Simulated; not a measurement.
This cell of hypothetical Be (diamond) is off equilibrium:

```yaml
crystal:
  lattice:
    - [0.00000, 4.87408, 4.87408]
    - [2.43704, 0.00000, 2.43704]
    - [2.43704, 2.43704, 0.00000]
  atoms:
    - { symbol: Be, position: [0.35546, 0.76303, 0.76303] }
    - { symbol: Be, position: [0.89454, 0.73697, 0.73697] }
    - { symbol: Be, position: [0.26954, 0.48697, 0.48697] }
    - { symbol: Be, position: [0.73046, 0.51303, 0.51303] }
```

Calculation: PBEsol (plane waves to 420 eV, PAW, scalar-relativistic). k mesh 8×16×16 (Γ-centred), Fermi-Dirac smearing 0.05 eV. Stress and pressure are positive under compression. With partly filled bands, energies and forces of such displacements shift with the k mesh and the smearing. Be was placed on the diamond prototype; in this space group it isn't among the measured cells at hand, so it is a hypothetical phase, unless it forms under other conditions; the measured ambient cells at hand have space group No. 194. Be was relaxed with its symmetry unable to fall.

**Question.** What forces act on the atoms (eV/Å, Cartesian)?

**Answer.** 
```tsv
atom	Fx	Fy	Fz
Be1	0.325	-0.325	-0.325
Be2	-0.223	0.223	0.223
Be3	-0.325	0.325	0.325
Be4	0.223	-0.223	-0.223
```

**Question.** What is the stress tensor (GPa)?

**Answer.** 
```
   -0.6      0.1      0.1
    0.1     -0.6     -0.1
    0.1     -0.1     -0.6
```
The pressure, a third of the trace, is -0.6 GPa.

(A displaced cell: forces are minus the slopes of the energy, force constants its curvatures, and phonons follow from these.)
